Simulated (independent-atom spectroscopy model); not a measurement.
# X-ray reflectivity of HfO₂ / Si

Simulated: specular X-ray reflectivity by Parratt recursion with Névot-Croce roughness and Henke factors; no beam divergence or background; θ is the grazing angle of incidence, not 2θ. Photon energy 17479.3 eV; layers from the top.

| layer | density (g/cm³) | thickness (nm) | roughness of its top (nm) |
| --- | --- | --- | --- |
| HfO₂ | 8.3 | 2.5 | 0.51 |
| Si | 2.33 | substrate | 0.83 |

```
θ (°)  log₁₀ R
  0.1    -0.08
 0.15    -0.88
  0.2    -1.24
 0.25    -1.54
  0.3    -1.81
 0.35    -2.08
  0.4    -2.36
 0.45    -2.64
  0.5    -2.93
 0.55    -3.23
  0.6    -3.55
 0.65    -3.87
  0.7    -4.17
 0.75    -4.44
  0.8    -4.66
 0.85    -4.83
  0.9    -4.99
 0.95    -5.13
    1    -5.29
 1.05    -5.46
  1.1    -5.64
 1.15    -5.84
  1.2    -6.04
 1.25    -6.25
  1.3    -6.46
 1.35    -6.68
  1.4    -6.90
 1.45    -7.12
  1.5    -7.34
 1.55    -7.56
  1.6    -7.78
 1.65    -8.01
  1.7    -8.25
 1.75    -8.48
  1.8    -8.72
 1.85    -8.97
```

The reflectivity stays below one half from 0.15° on. Away from its ends the grid shows no minima deeper than 0.02 in log₁₀ R, and log₁₀ R is -9.0 at 1.85°.
